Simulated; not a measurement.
# Telling polymorphs of Ca₂SnS₄ apart by ³³S

The numbers come from a DFT calculation (r2SCAN, plane waves and PAW, scalar-relativistic, 500 eV cutoff). Q(³³S) = -69.40 mb, I = 3/2. The cells come from the Materials Project (computed, not necessarily observed phases), with the atoms as given. Forces reach 0.2 eV/Å in them. Spin–orbit coupling is left out.

**Question.** Rank the structures by their largest ³³S |C_Q|, smallest first.
A. Pbam, 14 atoms in the cell run; S sites: (1) 2 Sn at 2.66 Å, 3 Ca at 2.91–3.21 Å. (2) 1 Sn at 2.51 Å, 4 Ca at 2.83 Å.
B. Fd-3m, 14 atoms in the cell run; S site: 1 Sn at 2.45 Å, 3 Ca at 2.82 Å
C. Ama2, 14 atoms in the cell run; S sites: (1) 1 Sn at 2.45 Å, 3 Ca at 2.75–2.87 Å. (2) 1 Sn at 2.40 Å; also 4 Ca at 2.96–3.23 Å. (3) 1 Sn at 2.41 Å; also 3 Ca at 2.87–3.32 Å.

**Answer.** A (18.4 MHz), C (22.8 MHz), B (28.1 MHz).

In Ca2SnS4 (Fd-3m) small gradients can still move by 0.1 × 10²¹ V/m² or more with the k-mesh.

Cost: 3 timed runs behind this (inputs of 14 atoms) took 58 s to 3.4 min of wall time each, on one thread of Arm Neoverse N1 or Arm Neoverse V1. The hosts were shared with other jobs. The program was a development build.
